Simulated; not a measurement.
Relaxed-ion elastic tensor of Mg$_{2}$Ge (anti-fluorite, Fm-3m) in GPa (Voigt order), r²SCAN in a plane-wave PAW code; density 3.12 g/cm³, 21.51 Å³ per atom.

|  | 1 | 2 | 3 | 4 | 5 | 6 |
|---|---|---|---|---|---|---|
| 1 | 124 | 21.5 | 21.5 | 0.0 | 0.0 | 0.0 |
| 2 | 21.5 | 124 | 21.5 | 0.0 | 0.0 | 0.0 |
| 3 | 21.5 | 21.5 | 124 | 0.0 | 0.0 | 0.0 |
| 4 | 0.0 | 0.0 | 0.0 | 48.4 | 0.0 | 0.0 |
| 5 | 0.0 | 0.0 | 0.0 | 0.0 | 48.4 | 0.0 |
| 6 | 0.0 | 0.0 | 0.0 | 0.0 | 0.0 | 48.4 |

**Question.** Is the crystal mechanically stable?

**Answer.** Yes: the smallest eigenvalue of C is 48.4 GPa.

**Question.** Work out the Voigt, Reuss and Hill averages.

**Answer.** K_V = 55.8, K_R = 55.8, K_H = 55.8; G_V = 49.6, G_R = 49.5, G_H = 49.6 GPa.

**Question.** Give Young's modulus, Poisson's ratio, Pugh's ratio and the universal anisotropy index.

**Answer.** E = 9KG/(3K + G) = 115 GPa; ν = 0.16; K/G = 1.13 (brittle by the Pugh limit of 1.75); A_U = 5G_V/G_R + K_V/K_R − 6 = 0.00.

**Question.** Estimate the sound speeds and the Debye temperature.

**Answer.** v_l = √((K + 4G/3)/ρ) = 6250 m/s, v_t = √(G/ρ) = 3990 m/s, mean 4380 m/s; Θ = (h/k)(3n/4πV)^(1/3) v_m = 469 K.

**Question.** Give the Zener ratio and Young's modulus along [100], [110] and [111].

**Answer.** A = 2C44/(C11 − C12) = 0.94; 1/E = S11 − 2(S11 − S12 − S44/2)Γ with Γ = 0, 1/4, 1/3 gives 118, 114, 113 GPa.

Symmetry was held in the r²SCAN relaxation; of distortions, only those at the zone centre were tested.

Potentials: the later of the program's two PAW sets.
